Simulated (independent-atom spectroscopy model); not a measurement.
## AlSeCl₇: ion backscattering

Material: AlSeCl₇, density 2.295 g/cm³ (from a DFT-relaxed cell). Simulated ion backscattering from a thin film (Rutherford cross sections with L'Ecuyer screening, mean atomic weights, no energy loss or resonances); ideal resolution, and atoms about as light as the ion give no peak.

Conditions: 2 MeV ⁴He ions, scattering angle 170°.

```csv
energy (keV),assignment,relative intensity,kinematic factor,cross section (b/sr)
1105,Al,8.2,0.5525,0.212
1275,Cl,100.0,0.6375,0.370
1635,Se,58.1,0.8176,1.50
```

Question: How do the shares of the listed intensity compare with the atomic fractions?

Answer: Cl: 60.1 % of the intensity, 77.8 % of the atoms; Se: 34.9 % of the intensity, 11.1 % of the atoms; Al: 4.9 % of the intensity, 11.1 % of the atoms. The Rutherford cross section grows roughly as Z².
